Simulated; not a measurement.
Q: Each is relaxed and computed with r²SCAN in a plane-wave PAW code. Which is the only metal?
A) BAs, wurtzite
B) TiO2, Pbcn (Ti on 4c, O on 8d)
C) TiB2, P6/mmm (Ti on 1a, B on 2d)
D) TiBr2, nearly CdI2 type

A: C, TiB2, P6/mmm (Ti on 1a, B on 2d). TiB2: metal; TiBr2: gap 0.84 eV (indirect); BAs: gap 1.33 eV (indirect); TiO2: gap 3.05 eV (indirect). Spin orders computed, not proven ground states: TiBr2, nearly CdI2 type antiferromagnetic. Not the usual ambient phase: BAs, wurtzite; TiO2, Pbcn (Ti on 4c, O on 8d). Standing as an ambient phase not checked: TiBr2, nearly CdI2 type. Weakly bound layers, chains or molecules computed without a dispersion correction, so cells and soft constants are ill determined: TiBr2, nearly CdI2 type. All cells were relaxed under the symmetry of their starts (and spin orders); stability against distortions was not tested throughout. Rows with no word on spin ran without spin polarisation. Spin–orbit coupling is left out wherever it is not named.

Potentials: the later of the program's two PAW sets.
